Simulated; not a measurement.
As₂Pt:
Space group Pa-3 (No. 205); a = b = c = 6.0094 Å, α = β = γ = 90.00°

```json
[
 {"atom": "Pt", "site": "4a", "symmetry": ".-3.", "x": "0.0000", "y": "0.0000", "z": "0.0000"},
 {"atom": "As", "site": "8c", "symmetry": ".3.", "x": "0.3839", "y": "0.3839", "z": "0.3839"}
]
```

Relaxed with r²SCAN.

Problem. Tabulate the valence density and the electron localisation function along the shortest Pt–As contact (2.51 Å), plane-wave PAW r²SCAN.

Solution. 

```csv
distance from Pt (Å),density (e/Å³),ELF
0.25,10.61,0.67
0.38,8.82,0.66
0.50,6.55,0.61
0.63,4.32,0.52
0.75,2.53,0.40
0.88,1.38,0.30
1.00,0.84,0.27
1.13,0.64,0.34
1.25,0.57,0.50
1.38,0.59,0.65
1.51,0.66,0.71
1.63,0.82,0.71
1.76,1.30,0.66
1.88,2.67,0.55
2.01,6.04,0.38
2.13,12.48,0.23
2.26,21.61,0.16
```

The density is the valence pseudo-density with augmentation charge, so density and ELF within about 1 Å of a nucleus are not all-electron values.

The r²SCAN relaxation kept the symmetry of its start. No spin polarisation was allowed. Scalar-relativistic: spin–orbit coupling is off unless named, which matters more the heavier the elements.

Potentials: the later of the program's two PAW sets.
